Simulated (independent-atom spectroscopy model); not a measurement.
Calculated for a thin film: kinematic factor at the mean atomic weight, Rutherford cross section in the laboratory frame with L'Ecuyer screening, area = atoms × cross section. Energy loss, isotope splitting and nuclear resonances are left out, resolution is ideal, and atoms about as light as the ion give no peak. Conditions: 2 MeV ⁷Li ions, scattering angle 120°.

Task: Which composition gives this spectrum?

| energy (keV) | relative intensity |
| --- | --- |
| 376 | 0.23 |
| 1447 | 5.8 |
| 1777 | 100.0 |

In this model the signal per atom, relative to the largest, is 0.00691 for the peak at 376, 0.174 for the peak at 1447, 1.00 for the peak at 1777.

A. Hf₃ZnN
B. HfZnN₂
C. Hf₆Zn₆N
D. Hf₃Zn₃N

Result: A. Assignments: 376 N, 1447 Zn, 1777 Hf. Intensity over signal per atom gives N 0.23/0.00691 ≈ 33, Zn 5.8/0.174 ≈ 33, Hf 100.0/1.00 ≈ 100, in the ratio 1 : 1 : 3.
